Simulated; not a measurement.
Problem. Each is relaxed and computed with plane-wave PAW r²SCAN. Which is the only one with a gap?
(A) ScF3, R-3c (Sc on 6b, F on 18e)
(B) Sc2C, P-3m1 (Sc on 2d, C on 1b)
(C) Sc3SnC, anti-perovskite
(D) ScSi, Cmcm (Sc on 4c, Si on 4c)

Solution. A, ScF3, R-3c (Sc on 6b, F on 18e). ScF3: gap 7.07 eV (direct); ScSi: metal; Sc2C: metal; Sc3SnC: metal. Standing as an ambient phase not checked: ScF3, R-3c (Sc on 6b, F on 18e); ScSi, Cmcm (Sc on 4c, Si on 4c); Sc2C, P-3m1 (Sc on 2d, C on 1b); Sc3SnC, anti-perovskite. All cells were relaxed under the symmetry of their starts (and spin orders); stability against distortions was not tested throughout. Rows with no word on spin ran without spin polarisation. Scalar-relativistic: spin–orbit coupling is off unless named, which matters more the heavier the elements.

Potentials: the later of the program's two PAW sets.
